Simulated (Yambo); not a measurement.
Yambo input for a free-standing GeS2 monolayer (symmetry Pmm2, slab cell 15.8 Å high) under uniaxial strain of +2 % along x, the other axes held (a = 3.5294 Å, b = 3.4602 Å, c = 15.8000 Å, α = 90.00°, β = 90.00°, γ = 90.00°), on norm-conserving PBEsol (Quantum ESPRESSO, 78 Ry, without SOC) wavefunctions on a 18×18×1 mesh:

```
rim_cut
optics
chi
dipoles
kernel
RandQpts= 1000000
RandGvec= 2 Ry
CUTGeo= "slab z"
FFTGvecs= 30 Ry
Chimod= "HARTREE"
NGsBlkXd= 2 Ry
% QpntsRXd
 1 | 1 |
%
% BndsRnXd
 1 | 48 |
%
GrFnTpXd= "R"
% EnRngeXd
 0.0 | 20.0 | eV
%
% DmRngeXd
 0.2 | 0.2 | eV
%
CGrdSpXd= 50
ETStpsXd= 161
% LongDrXd
 1.0 | 0.0 | 0.0 |
%
```

First lines of the file o-*.alpha_q1_inv_rpa_dyson:

```
Polarizability  ( -<<X>> ) @ Q(1):   1.00000000     0.00000000     0.00000000    [q->0 direction]
#
# Polarizability units: length
#
# [ X ] Hartree size     :   77
# [GEN] GF Energies     : Perdew, Burke & Ernzerhof SOL(X)+Perdew, Burke & Ernzerhof SOL(C)
# [GEN] Green`s Function     : Retarded
#
# [GEN] Gauge     : Length
# [GEN] [r,Vnl] included     : yes
#
#    E[1] [eV]     Im(alpha)     Re(alpha)     Im(alpha_o)     Re(alpha_o)
#
     0.000000     -0.11312E-11     4.270998     -0.94033E-17     5.029985
     0.125000     0.010086     4.274078     0.011420     5.033480
     0.250000     0.020416     4.283388     0.023096     5.044034
     0.375000     0.031262     4.299138     0.035308     5.061871
     0.500000     0.042954     4.321708     0.048400     5.087383
     0.625000     0.055930     4.351675     0.062822     5.121174
     0.750000     0.070814     4.389886     0.079215     5.164120
     0.875000     0.088559     4.437555     0.098554     5.217478
     1.000000     0.110723     4.496425     0.122431     5.283044
     1.125000     0.140047     4.569001     0.153642     5.363388
     1.250000     0.181758     4.658788     0.197529     5.462094
     1.375000     0.246709     4.769955     0.265200     5.583375
     1.500000     0.358397     4.902902     0.380719     5.727398
     1.625000     0.561099     5.033364     0.589097     5.868374
     1.750000     0.892555     5.049536     0.925681     5.890113
     1.875000     1.149765     4.780534     1.175480     5.625666
     2.000000     1.098667     4.550434     1.113069     5.414030
     2.125000     1.068134     4.434001     1.069151     5.324048
     2.250000     0.905638     4.286271     0.903399     5.224742
     2.375000     0.664035     4.359917     0.682182     5.338983
     2.500000     0.538809     4.556729     0.574461     5.564925
     2.625000     0.506153     4.769083     0.554302     5.807764
     2.750000     0.519035     4.970536     0.577348     6.045708
     2.875000     0.548538     5.175190     0.618761     6.293849
     3.000000     0.592816     5.396941     0.677382     6.568863
     3.125000     0.656300     5.653539     0.764008     6.889459
     3.250000     0.766438     5.952515     0.911228     7.261129
     3.375000     0.945151     6.269173     1.145212     7.652135
     3.500000     1.184515     6.579706     1.453377     8.028175
     3.625000     1.450160     6.864637     1.779792     8.372814
     3.750000     1.684836     7.200374     2.066132     8.797134
```
(The file goes on to the top of the energy range; α is in bohr.) Convergence of the RPA response with its 18×18×1 mesh was not tested.

Geometry strained from the cell relaxed with PBEsol, atoms relaxed again.

This is a model layer cut from the bulk structure; whether it is stable on its own was not checked.
